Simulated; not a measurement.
Input and command of a calculation (plane waves; scalar-relativistic PAW potentials unless the input names others):

```yaml
crystal:
  lattice:
    - [0.0, 3.931805611, 3.931805611]
    - [3.931805611, 0.0, 3.931805611]
    - [3.931805611, 3.931805611, 0.0]
  atoms:
    - { symbol: Ba, position: [0.0, 0.0, 0.0] }
    - { symbol: Mg, position: [0.5, 0.5, 0.5] }
    - { symbol: Mg, position: [0.25, 0.25, 0.25] }
    - { symbol: Mg, position: [0.75, 0.75, 0.75] }
basis:
  ecutwfc: 420
kpoints:
  mp_grid: { grid: [10, 10, 10] }
hamiltonian:
  xc: pbe
scf:
  occupations: { method: gaussian, width: 0.1 }
  max_iter: many
output:
  forces: true
  eigenvalues: true
  stress: true
```

```bash
dft run input.yaml --threads 1 --pin off --max-ram 2560MiB --backend cpu --events-out ev --progress --plain --runs-dir out
```

**Question.** What is wrong with this input?

**Answer.** The program refuses it, because of a value of the wrong type (scf.max_iter: not typed → "many"). Without that key it is accepted.

Abridged log:
```
Error: YAML parse error: error: line 19 column 13: invalid u64
  --> <input>:19:13
   |
17 | scf:
18 |   occupations: { method: gaussian, width: 0.1 }
19 |   max_iter: many
   |             ^ invalid u64
20 | output:
21 |   forces: true
   |
```